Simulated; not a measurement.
Input file for the program:

Input:
```yaml
crystal:
  lattice:
    - [-2.02224, 2.02224, 2.02224]
    - [2.02224, -2.02224, 2.02224]
    - [2.02224, 2.02224, -2.02224]
  atoms:
    - { symbol: Y, position: [0.0, 0.0, 0.0] }
kpoints:
  mp_grid: { grid: [11, 11, 11] }
hamiltonian:
  xc: r2scan
  pseudopotentials: { paw: { folder: ./paw }, kind: paw }
scf:
  occupations: { method: gaussian, width: 0.1 }
relax:
  f_tol: 0.02
  max_steps: 150
  cell: {}
output: { eigenvalues: true }
```

Output (shortened):

```
Pseudopotential: Y, paw, valence charge 11
Functional definition: r2SCAN
Crystal: 1 atoms, lattice volume = 33.079 Å³
Basis set: ecut = 500 eV, 887 PW (Γ), exchange–correlation on 108×108×108 points (64 copies of the dense FFT grid, shifted against one another)
Bands: 10, of which v1, the nominal top of the filled ones, is band 6 counted from 1 (5 counted from 0)
Symmetry: 48 space group operations
Space group: Im-3m (ITA 229), of the structure as read, at distance tolerance 3.2e-5 Å
k-points: 56 of 1331
iter 1 solved again at ethr=1.46e-3 eV; its pass at ethr=3.10e-3 eV (dr2=1.60e-1 eV) is discarded
SCF iter   1: F=—  HF=-3859.580731 eV  |F-HF|=—  |Δ(HF+E_count)|=         —  Δρ=1.84e-2  dr2=1.59e-1  dr2_τ=1.87e-3  ethr=1.46e-3  ⟨swp⟩=1.0  Hψ=4219  notcnv=0
preconditioner: auto → Kerker (q_TF=auto, 2.271 Å⁻¹)
SCF iter   2: F=—  HF=-3859.636678 eV  |F-HF|=—  |Δ(HF+E_count)|=   5.59e-2  Δρ=1.29e-2  dr2=7.95e-2  dr2_τ=7.61e-4  ethr=1.44e-3  ⟨swp⟩=2.9  Hψ=952  notcnv=0
SCF iter   3: F=—  HF=-3859.629270 eV  |F-HF|=—  |Δ(HF+E_count)|=   7.41e-3  Δρ=1.90e-3  dr2=9.49e-4  dr2_τ=2.59e-4  ethr=7.23e-4  ⟨swp⟩=2.4  Hψ=1042  notcnv=0
SCF iter   4: F=—  HF=-3859.629970 eV  |F-HF|=—  |Δ(HF+E_count)|=   7.00e-4  Δρ=6.76e-4  dr2=1.88e-4  dr2_τ=2.74e-6  ethr=8.63e-6  ⟨swp⟩=2.8  Hψ=878  notcnv=0
SCF iter   5: F=—  HF=-3859.630008 eV  |F-HF|=—  |Δ(HF+E_count)|=   3.72e-5  Δρ=7.07e-5  dr2=1.12e-6  dr2_τ=1.50e-7  ethr=1.71e-6  ⟨swp⟩=2.4  Hψ=804  notcnv=0
SCF iter   6: F=—  HF=-3859.630010 eV  |F-HF|=—  |Δ(HF+E_count)|=   2.88e-6  Δρ=2.65e-5  dr2=2.54e-7  dr2_τ=9.14e-9  ethr=9.09e-10  ⟨swp⟩=6.4  Hψ=2814  notcnv=0
SCF iter   7: F=-3859.630011 eV  HF=-3859.630011 eV  |F-HF|=2.88e-9  |Δ(HF+E_count)|=   1.48e-7  Δρ=3.55e-6  dr2=3.78e-9  dr2_τ=4.50e-10  ethr=9.09e-10  ⟨swp⟩=5.1  Hψ=2492  notcnv=0
SCF 1 converged in 7 iterations: F = -3859.630011 eV  dr2 = 3.78e-9
relax step   1: F+E_penalty+E_count = -3859.63001061 eV  Δ(F+E_penalty+E_count) = +0.000e0 eV  max|allowed force component| = 0.000e0 eV/Å  Δτ_max = 0.0000 Å  P = +0.614 GPa  Ω = 33.079 Å³  (7 SCF iters, dr2 threshold 1.00e-7 eV, accepted)
Crystal: 1 atoms, lattice volume = 33.550 Å³
iter 1 solved again at ethr=3.92e-7 eV; its pass at ethr=3.10e-3 eV (dr2=4.31e-5 eV) is discarded
SCF iter   1: F=—  HF=-3859.627829 eV  |F-HF|=—  |Δ(HF+E_count)|=         —  Δρ=4.17e-4  dr2=3.44e-5  dr2_τ=1.40e-3  ethr=3.92e-7  ⟨swp⟩=2.0  Hψ=3959  notcnv=0
preconditioner: auto → Kerker (q_TF=auto, 2.266 Å⁻¹)
SCF iter   2: F=—  HF=-3859.630928 eV  |F-HF|=—  |Δ(HF+E_count)|=   3.10e-3  Δρ=1.77e-4  dr2=8.00e-6  dr2_τ=3.06e-6  ethr=3.13e-7  ⟨swp⟩=2.2  Hψ=896  notcnv=0
SCF iter   3: F=—  HF=-3859.630931 eV  |F-HF|=—  |Δ(HF+E_count)|=   3.50e-6  Δρ=1.10e-4  dr2=3.15e-6  dr2_τ=1.35e-7  ethr=7.27e-8  ⟨swp⟩=1.1  Hψ=572  notcnv=0
SCF iter   4: F=-3859.630935 eV  HF=-3859.630935 eV  |F-HF|=1.03e-7  |Δ(HF+E_count)|=   3.39e-6  Δρ=1.90e-5  dr2=8.95e-8  dr2_τ=3.61e-9  ethr=9.09e-10  ⟨swp⟩=3.4  Hψ=2322  notcnv=0
SCF 2 converged in 4 iterations: F = -3859.630935 eV  dr2 = 8.95e-8
relax step   2: F+E_penalty+E_count = -3859.63093475 eV  Δ(F+E_penalty+E_count) = -9.241e-4 eV  max|allowed force component| = 0.000e0 eV/Å  Δτ_max = 0.0000 Å  P = +0.070 GPa  Ω = 33.550 Å³  energy of the carried Pulay correction = -7.321e-5 eV  (4 SCF iters, …
Crystal: 1 atoms, lattice volume = 33.611 Å³
iter 1 solved again at ethr=8.52e-9 eV; its pass at ethr=3.10e-3 eV (dr2=9.38e-7 eV) is discarded
SCF iter   1: F=—  HF=-3859.630887 eV  |F-HF|=—  |Δ(HF+E_count)|=         —  Δρ=6.30e-5  dr2=7.44e-7  dr2_τ=2.32e-5  ethr=8.52e-9  ⟨swp⟩=2.0  Hψ=3819  notcnv=0
preconditioner: auto → Kerker (q_TF=auto, 2.265 Å⁻¹)
SCF iter   2: F=—  HF=-3859.630939 eV  |F-HF|=—  |Δ(HF+E_count)|=   5.16e-5  Δρ=3.20e-5  dr2=2.73e-7  dr2_τ=5.62e-8  ethr=6.76e-9  ⟨swp⟩=2.0  Hψ=885  notcnv=0
SCF iter   3: F=—  HF=-3859.630939 eV  |F-HF|=—  |Δ(HF+E_count)|=   1.94e-7  Δρ=1.94e-5  dr2=1.02e-7  dr2_τ=2.62e-9  ethr=2.48e-9  ⟨swp⟩=1.0  Hψ=563  notcnv=0
SCF iter   4: F=-3859.630939 eV  HF=-3859.630939 eV  |F-HF|=7.79e-10  |Δ(HF+E_count)|=   1.50e-7  Δρ=2.02e-6  dr2=1.15e-9  dr2_τ=7.55e-11  ethr=1.11e-10  ⟨swp⟩=3.0  Hψ=2231  notcnv=0
SCF 3 converged in 4 iterations: F = -3859.630939 eV  dr2 = 1.15e-9
relax step   3: F+E_penalty+E_count = -3859.63093938 eV  Δ(F+E_penalty+E_count) = -4.639e-6 eV  max|allowed force component| = 0.000e0 eV/Å  Δτ_max = 0.0000 Å  P = +0.002 GPa  Ω = 33.611 Å³  energy of the carried Pulay correction = -8.268e-5 eV  (4 SCF iters, …
Crystal: 1 atoms, lattice volume = 33.611 Å³
iter 1 solved again at ethr=1.20e-7 eV; its pass at ethr=3.10e-3 eV (dr2=1.32e-5 eV) is discarded
SCF iter   1: F=—  HF=-3859.631025 eV  |F-HF|=—  |Δ(HF+E_count)|=         —  Δρ=2.60e-5  dr2=2.33e-8  dr2_τ=1.86e-7  ethr=1.20e-7  ⟨swp⟩=3.0  Hψ=4924  notcnv=0
preconditioner: auto → Kerker (q_TF=auto, 2.265 Å⁻¹)
SCF iter   2: F=—  HF=-3859.631025 eV  |F-HF|=—  |Δ(HF+E_count)|=   3.72e-8  Δρ=1.38e-5  dr2=6.37e-9  dr2_τ=9.60e-9  ethr=2.12e-10  ⟨swp⟩=2.0  Hψ=867  notcnv=0
SCF iter   3: F=—  HF=-3859.631025 eV  |F-HF|=—  |Δ(HF+E_count)|=   2.69e-8  Δρ=5.78e-7  dr2=4.57e-11  dr2_τ=3.91e-11  ethr=5.79e-11  ⟨swp⟩=2.0  Hψ=833  notcnv=0
SCF iter   4: F=—  HF=-3859.631025 eV  |F-HF|=—  |Δ(HF+E_count)|=  3.13e-10  Δρ=2.46e-7  dr2=1.42e-11  dr2_τ=5.77e-13  ethr=1.00e-12  ⟨swp⟩=6.3  Hψ=2233  notcnv=0
SCF iter   5: F=-3859.631025 eV  HF=-3859.631025 eV  |F-HF|=2.73e-12  |Δ(HF+E_count)|=  3.00e-11  Δρ=5.30e-8  dr2=6.95e-13  dr2_τ=3.38e-14  ethr=1.00e-12  ⟨swp⟩=5.8  Hψ=1887  notcnv=0
SCF 4 converged in 5 iterations: F = -3859.631025 eV  dr2 = 6.95e-13
relax step   4: F+E_penalty+E_count = -3859.63102466 eV  Δ(F+E_penalty+E_count) = -8.527e-5 eV  max|allowed force component| = 0.000e0 eV/Å  Δτ_max = 0.0000 Å  P = +0.004 GPa  Ω = 33.611 Å³  stress off target by 4.23e-3 GPa  SCF on the basis re-selected at …
basis re-selected at this cell: Δ(F+E_penalty+E_count) = -8.527e-5 eV, ΔP = +0.002 GPa vs the last step
SCF converged after 5 iterations
Stability not checked: this state was not tested for a lower state beside it, because too few of the mixer's solves of this state at the end of the SCF gave a …
Free energy (F): -3859.631025 eV
Harris-Foulkes:  -3859.631025 eV  (|F-HF|=2.73e-12)
Internal energy: -3859.616277 eV  (E = F + TS)
E sigma→0 (E₀):  -3859.623651 eV
Entropy (-TS):   -0.014747 eV (-14.747 meV/atom)
Fermi energy:    9.307170 eV
--- Per-component energies (eV) ---
  E_band       = -133.151318
  E_kinetic    = 314.241728
  E_local      = -607.759304  (includes V_loc(G=0)·N_el)
  E_nonlocal   = 26.521108
  E_hartree    = 191.801136
  E_xc         = -172.874047
  E_vxc        = -228.638050  (∫ρ·V_xc dr)
  E_paw        = -2831.658859  (= ΣΔE_a)
  E_vpaw       = -33.589620  (= ΣTr[D̂ρ^β])
  E_aug_tail   = 0.000005  (compensation charges beyond the density's cutoff)
  E_vtau       = 12.470549  (kinetic-family band-sum trace: ∫τ·v_τ [+ j·A + Jᵃ·Aᵃ] dr)
  E_ewald      = -779.734092
  E_core_change = -0.153953  (= ΣΔE_core)
  E_smearing   = -0.014747  (= −TS)
  E_closure    = 0.000000  (closes the sum)
  Σ components = -3859.631025   (vs F -3859.631025, Δ=0.00e0)
  [band-id]    e_kinetic+e_local+e_nonlocal+2·e_hartree+e_vxc+e_vpaw+e_augmentation_tail+e_vtau = -133.151313   (vs E_band -133.151318, Δ=5.55e-6)
--- Forces (eV/Å), atoms counted from 1 ---
  atom   1  Y      0.00000000     0.00000000     0.00000000
  max |Σ_I F_I| component: 0.0 eV/Å
--- Stress (GPa, compression-positive) ---
        0.004235       0.000000       0.000000
        0.000000       0.004235       0.000000
        0.000000       0.000000       0.004235
  P = ⅓ Tr σ = 0.0042 GPa (0.042 kbar)
--- Band table (eV; the first three rows and the last of 56) ---
  k-point 0: bands = ["-35.1588", "-14.2089", "-14.2089", "-14.2089", "4.2825", "11.2451", "11.2451", "11.2451", "13.0489", "13.0489"]
  k-point 1: bands = ["-35.1537", "-14.2529", "-14.2223", "-14.2092", "4.5000", "11.0795", "11.1491", "11.4515", "12.8214", "13.0450"]
  k-point 2: bands = ["-35.1399", "-14.3688", "-14.2580", "-14.2100", "5.1111", "10.6832", "10.7147", "12.0551", "12.6405", "13.0701"]
  k-point 55: bands = ["-35.0493", "-14.5691", "-14.5608", "-14.5608", "7.8192", "7.8311", "13.8695", "13.8695", "14.6365", "14.6920"]
--- Relaxed structure (3 steps of the walk, 3 accepted, 1 SCFs on fresh bases) ---
  F+E_penalty+E_count = -3859.63102466 eV   max|allowed force component| = 0.000e0 eV/Å   (the final SCF, on the basis selected at the relaxed cell)
  cell:  # Å, volume = 33.6110 Å³
    - [-2.033014946563543, 2.033014946563543, 2.033014946563543]
    - [2.033014946563543, -2.033014946563543, 2.033014946563543]
    - [2.033014946563543, 2.033014946563543, -2.033014946563543]
  atoms:
    - { symbol: Y, position: [0.0, 0.0, 0.0] }
```

Cost: about 10 core-seconds (a rough figure) on shared cores.

The start of the workflow was typed in or built on a structure type; neither database checked (COD, Materials Project) lists it. It is not the phase usual at ambient conditions (space group No. 194). The cell was relaxed with r²SCAN under the symmetry of its start; its stability against distortions is not shown here. The run is not spin-polarised. Spin–orbit coupling is left out wherever it is not named.

Potentials: the earlier of the program's two PAW sets. The files were generated under PBE; for other functionals the program regenerates the frozen cores, and for LDA and PBEsol the local potential too.

The program is a plane-wave DFT code.
